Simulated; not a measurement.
CeNi2 (cubic Laves (MgCu2 type), Fd-3m) at seven volumes, the unnamed program at the PBEsol level (PAW), scaled uniformly. One row is withheld.

| V (Å³/atom) | P (GPa) |
|---|---|
| 13.371 | ? |
| 13.812 | 9.90 |
| 14.252 | 4.55 |
| 14.693 | 0.00 |
| 15.134 | -3.87 |
| 15.575 | -7.15 |
| 16.016 | -9.93 |

Task: Fit the shown pressures and predict the withheld one.

Result: P = (3/2)B₀(x^(7/2) − x^(5/2))[1 + (3/4)(B′ − 4)(x − 1)] with x = (V₀/V)^(2/3). Least squares on the six rows gives V₀ = 14.693 Å³/atom, B₀ = 140 GPa, B′ = 4.46. At V = 13.371, x = 1.0649 and P = 16.30 GPa. The run itself gave 16.22 GPa.

The workflow started from an entry of the Crystallography Open Database (COD). Its standing as an ambient phase is unchecked. The PBEsol relaxation kept the symmetry of its start; whether a distortion lowers the energy is not shown. The workflow began spin-polarised and lost its moments. The 4f shell is in the valence. No Hubbard U is applied. Spin–orbit coupling is left out wherever it is not named.

Potentials: the later of the program's two PAW sets.
